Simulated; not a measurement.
Input file of a DFT run on RaTe with the program:

```yaml
crystal:
  lattice:
    - [4.9137350362, 0.0, 0.0]
    - [-2.4568675181, 4.2554193688, 0.0]
    - [0.0, 0.0, 4.4269687861]
  atoms:
    - { symbol: Ra, position: [0.0, 0.0, 0.0] }
    - { symbol: Te, position: [0.6666666667, 0.3333333333, 0.5] }
basis:
  ecutwfc: 600
  ecutrho_ratio: 5
kpoints:
  mp_grid: { grid: [4, 4, 4] }
hamiltonian:
  xc: pbesol
scf:
  occupations: { method: gaussian, width: 0.05 }
output:
  forces: true
  stress: true
  eigenvalues: true
relax:
  f_tol: 0.04
  max_steps: 40
  cell: { stress_tol: 0.4, fix: [volume] }
```

Launched as:
```sh
dft run input.yaml --threads 4 --pin off --max-ram 4096MiB --backend cpu --events-out ev --progress --plain --runs-dir out
```

This is a trial structure: the heavier alkaline earths' oxides and chalcogenides take the rock-salt structure.

Question: About how long does the run take on 4 threads of Arm Neoverse V1, on a shared host, and how much memory does it need?

Answer: About 4.2 s, with a peak of 0.56 GiB.

The output:

```
Pseudopotentials: kind: paw
Pseudopotential: Ra, paw, valence charge 20, recommended cutoff 540 eV (normal), Ra.paw
Pseudopotential: Te, paw, valence charge 16, recommended cutoff 420 eV (normal), Te.paw
Crystal: 2 atoms, lattice volume = 92.568 Å³
Basis set: ecut = 600 eV, 3101 PW (Γ), exchange–correlation on 90×90×80 points (8 copies of the dense FFT grid, shifted against one another)
Bands: 22, of which v1, the nominal top of the filled ones, is band 18 counted from 1 (17 counted from 0)
Symmetry: 12 space group operations
Space group: P-6m2 (ITA 187), of the structure as read, at distance tolerance 4.5e-5 Å
k-points: 12 of 64 (time reversal used)
Initial density: superposition of atomic densities (chi_scale 0.1, normalization cell, long waves kept (reshape's long-wave potential 0.00 eV rms))
Initial wavefunctions: pseudopotential atomic-orbital guess
Functional: x = pbesol(κ = 0.804, μ = 0.12346), c = pbesol(β = 0.046)
```

SCF trace (energy estimate counted from the last row; the run made several SCF loops, for ionic steps, more bands or searches for a lower state, numbered loop.iteration):
| iteration | ΔE (eV) | density residual (eV) |
| --- | --- | --- |
| 1.1 | -1.317 | 3.31e0 |
| 1.2 | -0.144 | 4.05e-1 |
| 1.3 | 1.3e-03 | 4.68e-2 |
| 1.4 | 4.7e-03 | 2.78e-3 |
| 1.5 | 3.0e-03 | 1.80e-4 |
| 1.6 | 2.6e-03 | 7.24e-6 |
| 1.7 | 2.6e-03 | 4.85e-7 |
| 1.8 | 2.6e-03 | 8.99e-9 |
| 2.1 | 3.6e-05 | 1.12e-4 |
| 2.2 | 2.3e-05 | 3.72e-5 |
| 2.3 | 2.0e-06 | 1.65e-6 |
| 2.4 | 0.000 | 6.05e-8 |
| 3.1 | 4.5e-05 | 6.32e-8 |
| 3.2 | 1.0e-06 | 2.18e-8 |
| 3.3 | 0.000 | 4.08e-9 |
| 3.4 | 0.000 | 1.09e-10 |

```
SCF converged after 4 iterations
Free energy (F): -22089.994455 eV
E sigma→0 (E₀):  -22089.994455 eV
Fermi energy:    8.274713 eV
--- Forces (eV/Å), atoms counted from 1 ---
  atom   1  Ra     0.00000000     0.00000000     0.00000000
  atom   2  Te     0.00000000     0.00000000     0.00000000
--- Stress (GPa, compression-positive) ---
       -0.596520       0.000000       0.000000
        0.000000      -0.596520       0.000000
        0.000000       0.000000      -0.502451
  P = ⅓ Tr σ = -0.5652 GPa (-5.652 kbar)
--- Band table (eV; the first three rows and the last of 12) ---
  k-point 0: bands = ["-55.7111", "-55.7111", "-55.6962", "-55.6936", "-55.6936", "-27.5069", "-27.5069", "-27.5023", "-27.5023", "-27.5017", "-21.7588", "-3.4360", "-3.4360", "-3.3339", "-2.2221", "6.8225", "6.8225", "7.5400", "9.0094", "9.4324", "12.2340", "12.2340"]
  k-point 1: bands = ["-55.7111", "-55.7111", "-55.6961", "-55.6937", "-55.6937", "-27.5070", "-27.5070", "-27.5023", "-27.5023", "-27.5013", "-21.7518", "-3.8634", "-3.4062", "-3.4062", "-1.6122", "5.8187", "6.8985", "6.8985", "10.4752", "10.6649", "10.9935", "10.9935"]
  k-point 2: bands = ["-55.7111", "-55.7111", "-55.6961", "-55.6937", "-55.6937", "-27.5071", "-27.5071", "-27.5023", "-27.5023", "-27.5008", "-21.7447", "-4.2055", "-3.3759", "-3.3759", "-1.1503", "4.8089", "6.9550", "6.9550", "10.8111", "10.8111", "11.4983", "11.4983"]
  k-point 11: bands = ["-55.7111", "-55.7111", "-55.6961", "-55.6937", "-55.6937", "-27.5073", "-27.5072", "-27.5022", "-27.5021", "-27.5007", "-21.7362", "-3.7990", "-3.6374", "-3.5008", "-1.7555", "5.7718", "5.8756", "6.9570", "10.1039", "11.8154", "12.4217", "13.4400"]
--- Relaxed structure (2 steps of the walk, 2 accepted, 1 SCFs on fresh bases) ---
  F+E_penalty+E_count = -22089.99445524 eV   max|allowed force component| = 1.503e-17 eV/Å   (the final SCF, on the basis selected at the relaxed cell)
  cell:  # Å, volume = 92.5679 Å³
    - [4.88934, 0.0, 0.0]
    - [-2.44467, 4.23429, 0.0]
    - [0.0, 0.0, 4.47126]
  atoms:
    - { symbol: Ra, position: [0.00000, 0.00000, 0.0] }
    - { symbol: Te, position: [0.66667, 0.33333, 0.5] }
```

In short (PBEsol): energy lowered by 1.3 meV/atom, pressure -0.6 GPa, gap on the mesh 1.47 eV.

Semilocal functionals underestimate band gaps, commonly by a third or more. No spin–orbit coupling, a notable omission for heavy elements.
